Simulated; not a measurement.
NiO (nearly rock salt, R-3m) under volume change, the unnamed program at the PBEsol level (PAW), shape and atoms relaxed at each volume.

```
V (Å³/atom)  E − E(relaxed) (meV/atom)  P (GPa)
-----------  -------------------------  -------
7.954                              ___      ___
8.216                             24.5    15.86
8.478                              5.8     7.26
8.740                              0.0    -0.01
9.003                              ___      ___
9.265                             19.7   -11.40
9.527                             42.1   -15.81
```

Q: Some entries are withheld; supply them.

A: 
- 7.954, E − E(relaxed) (meV/atom): 58.5
- 7.954, P (GPa): 26.03
- 9.003, E − E(relaxed) (meV/atom): 5.2
- 9.003, P (GPa): -6.18

Q: What does a third-order Birch–Murnaghan fit give for V₀, B₀ and B′?

A: V₀ = 8.74 Å³/atom, B₀ = 223 GPa, B′ = 4.5.

The cell lies within 0.08 Å of space group Fm-3m (rock salt), so the lower symmetry may be a remainder of the relaxation or due to the spin order. Symmetry was held in the PBEsol relaxation, as lowered by the spin order. The final state is antiferromagnetic, chosen from 5 collinear starts compared on coarse meshes (ties went to the first, and starts can fall back to one state), not a proven ground state. Textbook magnetic order: antiferromagnetic. No Hubbard U is applied.

Potentials: the later of the program's two PAW sets.
